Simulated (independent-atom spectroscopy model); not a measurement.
Microprobe k-ratios of Ti₅O₉

Material: Ti₅O₉, density 4.299 g/cm³ (from a DFT-relaxed cell). k-ratios are calculated against notional pure-element standards by Monte Carlo with 8000 tracks; absorption is included, secondary fluorescence is not, and H to Be give no line. Absorption of lines under 1 keV comes from tables that are poor there, so their k-ratios are uncertain by tens of per cent; lines near an edge of the matrix are ill-defined too.

Beam 10 keV at normal incidence, take-off angle 52.5°.

```
 line  mass share (%)  k-ratio  k / mass fraction  escaping fraction  mean depth (nm)
Ti Kα            62.5    0.562               0.90               0.99              150
 O Kα            37.5    0.148               0.39               0.29              230
```

Run: 0.33 s of CPU time on 1 thread of Intel(R) Xeon(R) Processor @ 2.60GHz (shared host), peak memory 0.87 GiB. The time includes the standards where they had not yet been cached.
